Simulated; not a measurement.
**One relaxed cell of KClO$_{2}$ at several levels**

A database entry relaxed whole under r2SCAN at zero pressure (Cmcm, No. 63):

```
CELL_PARAMETERS angstrom
3.07401 -3.16441 0.00000
3.07401 3.16441 0.00000
0.00000 0.00000 7.33751
ATOMIC_POSITIONS crystal
K 0.00000 0.00000 0.00000
K 0.00000 0.00000 0.50000
Cl 0.53024 0.46976 0.25000
Cl 0.46976 0.53024 0.75000
O 0.46932 0.11660 0.25000
O 0.53068 0.88340 0.75000
O 0.11660 0.46932 0.75000
O 0.88340 0.53068 0.25000
```

Its volume is 17.84 Å³ an atom, -1.3 % against the entry's 18.07, a measured cell (2005, 293 K).

Single points on this cell with plane-wave PAW DFT (r2SCAN 500 eV, hybrids 420 eV; fermi-dirac occupations of width 0.020 eV; no moments): r2SCAN on a 6×6×4 Γ-centred mesh; HSE06 on a 4×4×4 Γ-centred mesh; PBE0 on a 4×4×4 Γ-centred mesh.

**Question.** How do gap, pressure and charges move from level to level?

**Answer.** The runs give:

| level | gap (eV), or kind | pressure (GPa) | Bader charge of K (e) | Bader charge of Cl (e) | Bader charge of O (e) |
| --- | --- | --- | --- | --- | --- |
| r2SCAN | 2.64 | 0.0 | +0.88 | +0.95 | -0.91 |
| HSE06 | 3.98 | 0.0 | +0.88 | +0.97 | -0.93 |
| PBE0 | 4.75 | -0.1 | +0.88 | +0.97 | -0.93 |

Under r2SCAN the gap is 2.64 eV, over mesh and band path. HSE06 moves it by +1.33 eV and PBE0 by +2.11 eV; PBE0 keeps its exact exchange at long range, which widens the gap over HSE06's by 0.77 eV on their common mesh.

Caveats: the relaxation kept the start's symmetry; HSE06 is read on its mesh and at the zone's corners, PBE0 on its mesh alone; hybrid pressures are good to a few tenths of a GPa; pressure is positive in compression.

Time and hardware: 4 timed runs behind this (inputs of 8 atoms) needed 46 s to 3.8 min of wall time each, on 2 threads of Intel Xeon Platinum 8375C (Ice Lake). Launch command: `dft run input.yaml --threads 2 --pin off --max-ram 5632MiB --backend cpu --events-out ev --progress --plain --runs-dir out`. The hosts were shared with other jobs. The program was a development build.
